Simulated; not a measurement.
YN (rock salt)

```yaml
crystal:
  lattice:
    - [0.00000, 4.90583, 4.90583]
    - [2.45292, 2.45292, 4.90583]
    - [2.45292, 2.45292, 0.00000]
  atoms:
    - { symbol: Y, position: [0.00000, 0.00000, 0.00000] }
    - { symbol: Y, position: [0.50000, 0.00000, 0.00000] }
    - { symbol: N, position: [0.00000, 0.50000, 0.50000] }
    - { symbol: N, position: [0.50000, 0.50000, 0.50000] }
```

A phonon eigenvector at X = (0.5, 0.5, 0.0) is frozen into this cell: atom i moves by Q times the vector below, so Q is the largest atomic displacement, in Å. The cell is held. It is one choice among 2 degenerate patterns. (q is in reciprocal vectors of the primitive cell; the cell shown is doubled to hold the pattern.)

```tsv
atom	x	y	z
Y1	0.000	-1.000	0.000
Y2	0.000	1.000	0.000
N3	0.000	-0.509	0.000
N4	0.000	0.509	0.000
```

The numbers are results of PBE (plane waves to 420 eV, PAW, scalar-relativistic), not measurements. k mesh 12×12×12 (Γ-centred), Fermi-Dirac smearing 0.05 eV. Stress and pressure are positive under compression. The relaxation of YN began in P3_121 and ended in this group. YN is run without spin polarisation. YN was relaxed with its symmetry unable to fall.

```tsv
Q (Å)	P (GPa)
-0.100	1.45
-0.083	0.99
-0.067	[?]
-0.050	[?]
-0.033	0.14
-0.017	0.03
0.000	-0.01
0.017	0.03
0.033	0.14
0.050	[?]
0.067	[?]
0.083	0.99
0.100	1.45
```

Q: Fill in the missing entries.

A: 
- -0.067, P (GPa): 0.62
- -0.050, P (GPa): 0.34
- 0.050, P (GPa): 0.34
- 0.067, P (GPa): 0.62

(A displaced cell: forces are minus the slopes of the energy, force constants its curvatures, and phonons follow from these.)
